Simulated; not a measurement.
With r²SCAN (plane waves, PAW), HfS3 in the monoclinic phase (P2_1/m; Hf on 2e, S on 2e, S on 2e, S on 2e) relaxes to a = 5.142 Å, b = 3.609 Å, c = 9.224 Å, β = 97.4°. Its formation energy from the elements is -1.37 eV/atom, with no fitted shifts.

The Kohn–Sham gap is 1.48 eV (indirect).

The first step of the workflow began from a Materials Project structure, measured or hypothetical; the Crystallography Open Database copy checked does not list it. Its standing as an ambient phase is unchecked. The cell was relaxed with r²SCAN under the symmetry of its start; whether a distortion lowers the energy is not shown. No spin polarisation was allowed. A crystal of weakly bound layers computed without a dispersion correction: the cell and the soft elastic constants depend strongly on that. The references are the lowest solids computed at this level, not always the standard phases. Spin–orbit coupling is left out wherever it is not named.

Potentials: the earlier of the program's two PAW sets. The files were generated under PBE; for other functionals the program regenerates the frozen cores, and for LDA and PBEsol the local potential too.
